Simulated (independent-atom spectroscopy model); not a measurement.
Calculated: angle-resolved photoelectron peak ratio of a uniform film on a substrate, with effective attenuation lengths from TPP-2M inelastic mean free paths (nominal band gaps) corrected for elastic scattering by the single-scattering albedo, Dirac-Hartree-Slater cross sections, magic-angle geometry in the dipole approximation. Angles are from the surface normal. Film Hf (12.29 g/cm³) on Al₂O₃ (3.95 g/cm³), photon energy 5414.7 eV, peaks Hf 3d5/2 (film) and Al 1s (substrate).

Attenuation lengths: 4.80 nm for the film peak in the film, 4.92 nm for the substrate peak in the film and 6.94 nm in the substrate.

Q: The model is R = R∞·[1 − exp(−d/(L_f cos θ))]/exp(−d/(L_s cos θ)), with L_f and L_s the lengths of the film and substrate peaks in the film, and R∞ = 2.605 the ratio of the two bulk signals. How thick is the film?

```
emission angle (°)  film/substrate ratio
                 0                  14.8
                10                  15.3
                20                  17.0
                30                  20.7
                40                  28.3
                45                  35.3
                50                  46.9
                55                  68.0
```

A: d = 9.3 nm. At normal emission 1 − exp(−d/L_f) = 0.856 and exp(−d/L_s) = 0.151, which gives R ≈ 14.8.
